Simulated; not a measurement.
A relaxation computed with an electronic-structure code, from input to last step.

```yaml
crystal:
  lattice:
    - [1.5742397084, 0.9088877194, 7.2973995902]
    - [-1.5742397084, 0.9088877194, 7.2973995902]
    - [0.0, -1.8177754387, 7.2973995902]
  atoms:
    - { symbol: Hf, position: [0.4, 0.4, 0.4] }
    - { symbol: Hf, position: [0.6, 0.6, 0.6] }
    - { symbol: O, position: [0.0, 0.0, 0.0] }
    - { symbol: O, position: [0.2095, 0.2095, 0.2095] }
    - { symbol: O, position: [0.7905, 0.7905, 0.7905] }
basis:
  ecutwfc: 420
kpoints:
  mp_grid: { grid: [6, 6, 6] }
hamiltonian:
  xc: pbe
scf:
  occupations: { method: gaussian, width: 0.1 }
  lower_state_search: "off"
output:
  forces: true
  stress: true
  eigenvalues: true
relax:
  adjacent_minimum: "off"
  f_tol: 0.04
  max_steps: 70
  cell: { stress_tol: 0.4 }
```

```bash
dft run input.yaml --threads 1 --pin off --max-ram 2560MiB --backend cpu --events-out ev --progress --plain --runs-dir out
```

Method: DFT PBE, scalar-relativistic, plane waves, PAW.

Of 9 frames 9 are shown, positions in Å and forces in eV/Å; the SCF threshold varies from step to step. Steps run on the plane waves of an earlier cell, with a Pulay correction in the pressure. The basis is chosen afresh for the last frame, the zero of the energies, and at times for earlier ones too; energy and pressure step there, also at an unchanged geometry. Here that happened at steps 6 (-8 meV/atom, 0.9 GPa), 9 (-2 meV/atom, 0.1 GPa); the frames before carry an error of that size. The end is built of layers, and without a dispersion correction their distances are poorly fixed.

```xyz
5
Lattice="1.5742 0.9089 7.2974 -1.5742 0.9089 7.2974 0.0000 -1.8178 7.2974" Properties=species:S:1:pos:R:3:forces:R:3 pbc="T T T" step=1 free_energy_over_end_meV_per_atom=303.61 pressure_GPa=-9.38
Hf    0.0000    0.0000    8.7569    0.0000    0.0000    1.6601
Hf    0.0000    0.0000   13.1353    0.0000    0.0000   -1.6601
O     0.0000    0.0000    0.0000    0.0000    0.0000    0.0000
O     0.0000    0.0000    4.5864    0.0000    0.0000    4.0346
O     0.0000    0.0000   17.3058    0.0000    0.0000   -4.0346
5
Lattice="1.6000 0.9238 7.0698 -1.6000 0.9238 7.0698 0.0000 -1.8476 7.0698" Properties=species:S:1:pos:R:3:forces:R:3 pbc="T T T" step=2 free_energy_over_end_meV_per_atom=66.25 pressure_GPa=-0.42
Hf    0.0000    0.0000    8.4751    0.0000    0.0000   -0.3493
Hf    0.0000    0.0000   12.7342    0.0000    0.0000    0.3493
O     0.0000    0.0000    0.0000    0.0000    0.0000    0.0000
O     0.0000    0.0000    4.6318    0.0000    0.0000    1.1071
O     0.0000    0.0000   16.5774    0.0000    0.0000   -1.1071
5
Lattice="1.6321 0.9423 7.1202 -1.6321 0.9423 7.1202 0.0000 -1.8846 7.1202" Properties=species:S:1:pos:R:3:forces:R:3 pbc="T T T" step=3 free_energy_over_end_meV_per_atom=17.43 pressure_GPa=0.93
Hf    0.0000    0.0000    8.4125    0.0000    0.0000    0.8817
Hf    0.0000    0.0000   12.9481    0.0000    0.0000   -0.8817
O     0.0000    0.0000    0.0000    0.0000    0.0000    0.0000
O     0.0000    0.0000    4.8548    0.0000    0.0000    0.4947
O     0.0000    0.0000   16.5058    0.0000    0.0000   -0.4947
5
Lattice="1.6329 0.9428 7.3384 -1.6329 0.9428 7.3384 0.0000 -1.8855 7.3384" Properties=species:S:1:pos:R:3:forces:R:3 pbc="T T T" step=4 free_energy_over_end_meV_per_atom=10.20 pressure_GPa=-0.02
Hf    0.0000    0.0000    8.6585    0.0000    0.0000    0.1636
Hf    0.0000    0.0000   13.3566    0.0000    0.0000   -0.1636
O     0.0000    0.0000    0.0000    0.0000    0.0000    0.0000
O     0.0000    0.0000    5.0684    0.0000    0.0000    0.2029
O     0.0000    0.0000   16.9467    0.0000    0.0000   -0.2029
5
Lattice="1.6390 0.9463 7.3636 -1.6390 0.9463 7.3636 0.0000 -1.8925 7.3636" Properties=species:S:1:pos:R:3:forces:R:3 pbc="T T T" step=5 free_energy_over_end_meV_per_atom=9.44 pressure_GPa=0.10
Hf    0.0000    0.0000    8.6817    0.0000    0.0000   -0.0248
Hf    0.0000    0.0000   13.4091    0.0000    0.0000    0.0248
O     0.0000    0.0000    0.0000    0.0000    0.0000    0.0000
O     0.0000    0.0000    5.1215    0.0000    0.0000    0.0015
O     0.0000    0.0000   16.9692    0.0000    0.0000   -0.0015
5
Lattice="1.6390 0.9463 7.3636 -1.6390 0.9463 7.3636 0.0000 -1.8925 7.3636" Properties=species:S:1:pos:R:3:forces:R:3 pbc="T T T" step=6 free_energy_over_end_meV_per_atom=1.72 pressure_GPa=0.96
Hf    0.0000    0.0000    8.6817    0.0000    0.0000   -0.0337
Hf    0.0000    0.0000   13.4091    0.0000    0.0000    0.0337
O     0.0000    0.0000    0.0000    0.0000    0.0000    0.0000
O     0.0000    0.0000    5.1215    0.0000    0.0000   -0.0048
O     0.0000    0.0000   16.9692    0.0000    0.0000    0.0048
5
Lattice="1.6454 0.9500 7.5028 -1.6454 0.9500 7.5028 0.0000 -1.9000 7.5028" Properties=species:S:1:pos:R:3:forces:R:3 pbc="T T T" step=7 free_energy_over_end_meV_per_atom=2.07 pressure_GPa=-0.50
Hf    0.0000    0.0000    8.8198    0.0000    0.0000    0.0116
Hf    0.0000    0.0000   13.6886    0.0000    0.0000   -0.0116
O     0.0000    0.0000    0.0000    0.0000    0.0000    0.0000
O     0.0000    0.0000    5.2647    0.0000    0.0000    0.0572
O     0.0000    0.0000   17.2437    0.0000    0.0000   -0.0572
5
Lattice="1.6445 0.9494 7.5773 -1.6445 0.9494 7.5773 0.0000 -1.8989 7.5773" Properties=species:S:1:pos:R:3:forces:R:3 pbc="T T T" step=8 free_energy_over_end_meV_per_atom=2.35 pressure_GPa=-0.13
Hf    0.0000    0.0000    8.8932    0.0000    0.0000   -0.0027
Hf    0.0000    0.0000   13.8388    0.0000    0.0000    0.0027
O     0.0000    0.0000    0.0000    0.0000    0.0000    0.0000
O     0.0000    0.0000    5.3427    0.0000    0.0000    0.0047
O     0.0000    0.0000   17.3892    0.0000    0.0000   -0.0047
5
Lattice="1.6445 0.9494 7.5773 -1.6445 0.9494 7.5773 0.0000 -1.8989 7.5773" Properties=species:S:1:pos:R:3:forces:R:3 pbc="T T T" step=9 free_energy_over_end_meV_per_atom=0.00 pressure_GPa=-0.04
Hf    0.0000    0.0000    8.8932    0.0000    0.0000   -0.0050
Hf    0.0000    0.0000   13.8388    0.0000    0.0000    0.0050
O     0.0000    0.0000    0.0000    0.0000    0.0000    0.0000
O     0.0000    0.0000    5.3427    0.0000    0.0000    0.0035
O     0.0000    0.0000   17.3892    0.0000    0.0000   -0.0035
```

The start puts this composition into another compound's structure type, which needn't suit it. At the end the space group is R-3m (tolerance 0.05 Å).

The run took 23 s on 1 thread of Intel(R) Xeon(R) 6975P-C (Granite Rapids) (shared host), peak memory 0.45 GiB.

The k mesh is coarse. Spin–orbit coupling is left out, which can shift energies with elements as heavy as these.